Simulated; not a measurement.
A starting guess for PtW:

```
CELL_PARAMETERS angstrom
      2.76831     0.00000     0.00000
      0.00000     2.76831     0.00000
      0.00000     0.00000     3.83668
ATOMIC_POSITIONS crystal
  Pt 0.00000 0.00000 0.00000
  W  0.50000 0.50000 0.50000
```

Question: What pressure does the unnamed program at the PBEsol level (PAW) find here?

Answer: 10.6 GPa.

Question: Cell and atoms are relaxed under the start's symmetry. What changes?

Answer: The volume grows by 2.7 % and the energy changes by -74 meV/atom; space group P4/mmm. Structure at the end of this first relaxation, on a coarse k-mesh:
```
CELL_PARAMETERS angstrom
      2.71555     0.00000     0.00000
      0.00000     2.71555     0.00000
      0.00000     0.00000     4.09533
ATOMIC_POSITIONS crystal
  Pt 0.00000 0.00000 0.00000
  W  0.50000 0.50000 0.50000
```

The start of the workflow was typed in or built on a structure type; neither database checked (COD, Materials Project) lists it. Its standing as an ambient phase is unchecked. The PBEsol relaxation kept the symmetry of its start; whether a distortion lowers the energy is not shown. No spin polarisation was allowed. Spin–orbit coupling is left out wherever it is not named.

Potentials: the later of the program's two PAW sets.
